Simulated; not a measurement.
An unnamed-code run. Input:

Unnamed-code input:
```yaml
crystal:
  lattice:
    - [-2.0019827485, 2.0019827485, 4.0292501807]
    - [2.0019827485, -2.0019827485, 4.0292501807]
    - [2.0019827485, 2.0019827485, -4.0292501807]
  atoms:
    - { symbol: Cu, position: [0.0, 0.0, 0.0] }
    - { symbol: Au, position: [0.75, 0.25, 0.5] }
    - { symbol: Au, position: [0.25, 0.75, 0.5] }
    - { symbol: Au, position: [0.5, 0.5, 0.0] }
kpoints:
  mp_grid: { grid: [14, 14, 14] }
hamiltonian:
  xc: r2scan
  pseudopotentials: { kind: paw }
scf:
  occupations: { method: gaussian, width: 0.1 }
relax:
  f_tol: 0.002
  max_steps: 60
  cell: { stress_tol: 0.015 }
output: { eigenvalues: true }
```

Output (shortened):

```
Relaxation: its limit of steps is 60 (relax.max_steps)
Pseudopotentials: kind: paw
Pseudopotential: Cu, paw, valence charge 19
Pseudopotential: Au, paw, valence charge 19
Functional definition: r2SCAN
Crystal: 4 atoms, lattice volume = 64.596 Å³
Basis set: ecut = 500 eV, 1647 PW (Γ), exchange–correlation on 144×144×144 points (64 copies of the dense FFT grid, shifted against one another)
Bands: 46, of which v1, the nominal top of the filled ones, is band 38 counted from 1 (37 counted from 0)
Symmetry: 16 space group operations
Space group: I4/mmm (ITA 139), of the structure as read, at distance tolerance 4.0e-5 Å
k-points: 244 of 2744
PAW frozen core: Cu, regenerated for the run's functional
PAW frozen core: Au, regenerated for the run's functional
Initial wavefunctions: pseudopotential atomic-orbital guess
Eigensolver: davidson
Functional: x = r2scan, c = r2scan; τ floored in thin density (d = 2e-4 eV/Å³)
all-band conjugate gradients solve this SCF's bands
SCF 1 converged in 9 iterations: F = -46121.828515 eV  dr2 = 9.34e-8
relax step   1: F+E_penalty+E_count = -46121.82851542 eV  Δ(F+E_penalty+E_count) = +0.000e0 eV  max|allowed force component| = 7.806e-18 eV/Å  Δτ_max = 0.0000 Å  P = +0.020 GPa  Ω = 64.596 Å³  (9 SCF iters, dr2 threshold 1.00e-7 eV, accepted)
density extrapolation: transplant  |δρ|_rms = 4.024e-2 e/Å³  SAD shift = 1.175e-3 e/Å³
Crystal: 4 atoms, lattice volume = 64.615 Å³
Initial density: handed on by an earlier stage of this run
Initial wavefunctions: those handed on with the density
SCF 2 converged in 6 iterations: F = -46121.828510 eV  dr2 = 2.47e-9
relax step   2: F+E_penalty+E_count = -46121.82851043 eV  Δ(F+E_penalty+E_count) = +4.988e-6 eV  max|allowed force component| = 3.469e-18 eV/Å  Δτ_max = 0.0000 Å  P = -0.026 GPa  Ω = 64.615 Å³  energy of the carried Pulay correction = -1.115e-5 eV  (6 SCF …
density extrapolation: transplant  |δρ|_rms = 4.023e-2 e/Å³  SAD shift = 1.093e-3 e/Å³
Crystal: 4 atoms, lattice volume = 64.609 Å³
SCF 3 converged in 6 iterations: F = -46121.828518 eV  dr2 = 1.18e-9
relax step   3: F+E_penalty+E_count = -46121.82851816 eV  Δ(F+E_penalty+E_count) = -7.733e-6 eV  max|allowed force component| = 2.168e-17 eV/Å  Δτ_max = 0.0000 Å  P = -0.010 GPa  Ω = 64.609 Å³  energy of the carried Pulay correction = -7.445e-6 eV  (6 SCF …
Crystal: 4 atoms, lattice volume = 64.609 Å³
Initial wavefunctions: pseudopotential atomic-orbital guess (no wavefunctions were taken with the density)
SCF 4 converged in 6 iterations: F = -46121.828525 eV  dr2 = 3.13e-12
relax step   4: F+E_penalty+E_count = -46121.82852461 eV  Δ(F+E_penalty+E_count) = -6.453e-6 eV  max|allowed force component| = 6.072e-18 eV/Å  Δτ_max = 0.0000 Å  P = -0.010 GPa  Ω = 64.609 Å³  stress off target by 1.34e-2 GPa  SCF on the basis re-selected at …
SCF converged after 6 iterations
Stability not checked: this state was not tested for a lower state beside it, because too few of the mixer's solves of this state at the end of the SCF gave a …
Free energy (F): -46121.828525 eV
Harris-Foulkes:  -46121.828525 eV  (|F-HF|=2.91e-11)
Internal energy: -46121.822995 eV  (E = F + TS)
E sigma→0 (E₀):  -46121.825760 eV
Entropy (-TS):   -0.005530 eV (-1.382 meV/atom)
Fermi energy:    19.206313 eV
--- Per-component energies (eV) ---
  E_band       = -1086.177063
  E_kinetic    = 2115.383443
  E_local      = -9513.975013  (includes V_loc(G=0)·N_el)
  E_nonlocal   = 630.586137
  E_hartree    = 4142.502757
  E_xc         = -737.172424
  E_vxc        = -1043.406977  (∫ρ·V_xc dr)
  E_paw        = -30879.202759  (= ΣΔE_a)
  E_vpaw       = -1631.320466  (= ΣTr[D̂ρ^β])
  E_aug_tail   = 0.002330  (compensation charges beyond the density's cutoff)
  E_vtau       = 71.547829  (kinetic-family band-sum trace: ∫τ·v_τ [+ j·A + Jᵃ·Aᵃ] dr)
  E_ewald      = -11879.117387
  E_core_change = -0.830079  (= ΣΔE_core)
  E_smearing   = -0.005530  (= −TS)
  E_closure    =  0.000000  (closes the sum)
  Σ components = -46121.828525   (vs F -46121.828525, Δ=0.00e0)
--- Forces (eV/Å), atoms counted from 1 ---
  atom   1  Cu     0.00000000     0.00000000     0.00000000
  atom   2  Au     0.00000000     0.00000000     0.00000000
  atom   3  Au     0.00000000     0.00000000     0.00000000
  atom   4  Au     0.00000000     0.00000000     0.00000000
  max |Σ_I F_I| component: 1.73e-17 eV/Å
--- Stress (GPa, compression-positive) ---
       -0.013448       0.000000       0.000000
        0.000000      -0.013448       0.000000
        0.000000       0.000000      -0.003975
  P = ⅓ Tr σ = -0.0103 GPa (-0.103 kbar)
  The stress holds the Pulay correction. Without it, at fixed plane waves, as pw.x and ABINIT print it: P = -0.1017 GPa
  The stress includes an estimate of the error left by incomplete SCF convergence (largest component 0.0001 GPa).
--- Band table (eV; the first three rows and the last of 244) ---
  k-point 0: bands = ["-96.7420", "-88.6064", "-88.5938", "-88.5123", "-52.5926", "-52.5918", "-52.5918", "-39.5367", "-39.5367", "-39.5328", "-39.4393", "-39.4239", "-39.4239", "-39.3444", "-39.3444", "-39.3266", "9.2765", "12.1863", "12.3978", "12.6844", …
  k-point 1: bands = ["-96.7420", "-88.6061", "-88.5941", "-88.5123", "-52.5926", "-52.5918", "-52.5918", "-39.5452", "-39.5291", "-39.5233", "-39.4468", "-39.4281", "-39.4178", "-39.3481", "-39.3430", "-39.3276", "9.4004", "12.2556", "12.4638", "12.7579", …
  k-point 2: bands = ["-96.7420", "-88.6051", "-88.5949", "-88.5124", "-52.5926", "-52.5918", "-52.5918", "-39.5549", "-39.5107", "-39.5078", "-39.4597", "-39.4419", "-39.4089", "-39.3564", "-39.3393", "-39.3307", "9.7614", "12.4113", "12.6878", "12.9675", …
  k-point 243: bands = ["-96.7420", "-88.6057", "-88.5938", "-88.5130", "-52.5925", "-52.5918", "-52.5918", "-39.5543", "-39.5543", "-39.4674", "-39.4380", "-39.3948", "-39.3948", "-39.3945", "-39.3556", "-39.3556", "11.3100", "11.8334", "12.3517", "12.4866", …
  band table: 46 of 46 bands, residual norms ≤ 1.0e-3 eV
--- Relaxed structure (3 steps of the walk, 3 accepted, 1 SCFs on fresh bases) ---
  F+E_penalty+E_count = -46121.82852461 eV   max|allowed force component| = 6.072e-18 eV/Å   (the final SCF, on the basis selected at the relaxed cell)
to start a new deck from the relaxed geometry:
  cell:  # Å, volume = 64.6089 Å³
    - [-2.0013322331717376, 2.0013322331717376, 4.032679940147893]
    - [2.0013322331717376, -2.0013322331717376, 4.032679940147893]
    - [2.0013322331717376, 2.0013322331717376, -4.032679940147893]
  atoms:
    - { symbol: Cu, position: [0.0, 0.0, 0.0] }
    - { symbol: Au, position: [0.7500000000000001, 0.24999999999999992, 0.5000000000000001] }
    - { symbol: Au, position: [0.24999999999999992, 0.7500000000000001, 0.5000000000000001] }
    - { symbol: Au, position: [0.49999999999999994, 0.49999999999999994, 0.0] }
```

Cost: very roughly 7 core-minutes on shared cores.

The workflow started from a Materials Project entry (that database holds measured and hypothetical structures alike); the Crystallography Open Database copy checked does not list it. COD files the formula under space group No. 221. Whether it is the stable phase at ambient conditions was not checked. The r²SCAN relaxation kept the symmetry of its start; its stability against distortions is not shown here. The run is not spin-polarised. Spin–orbit coupling is left out wherever it is not named.

Potentials: the later of the program's two PAW sets.

The unnamed code is a plane-wave DFT program.
